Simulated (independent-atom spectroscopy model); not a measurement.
Angle-resolved photoemission from 4.2 nm ZrO₂ on SiO₂

Model calculation of the angle-resolved photoelectron peak ratio of a uniform film on a substrate, with effective attenuation lengths from TPP-2M inelastic mean free paths (nominal band gaps) corrected for elastic scattering by the single-scattering albedo, Dirac-Hartree-Slater cross sections, magic-angle geometry in the dipole approximation. Angles are from the surface normal. Film ZrO₂ (5.52 g/cm³) on SiO₂ (2.2 g/cm³), photon energy 9251.7 eV, peaks Zr 2s (film) and Si 1s (substrate).

Attenuation lengths: 8.63 nm for the film peak in the film, 9.41 nm for the substrate peak in the film and 15.2 nm in the substrate.

The ratio is R = R∞·[1 − exp(−d/(L_f cos θ))]/exp(−d/(L_s cos θ)), with L_f and L_s the first two lengths and R∞ = 1.730 the ratio of the bulk signals, which holds the third.

```tsv
emission angle (°)	film/substrate ratio
0	1.04
10	1.06
20	1.12
30	1.24
40	1.46
45	1.62
50	1.84
55	2.15
```
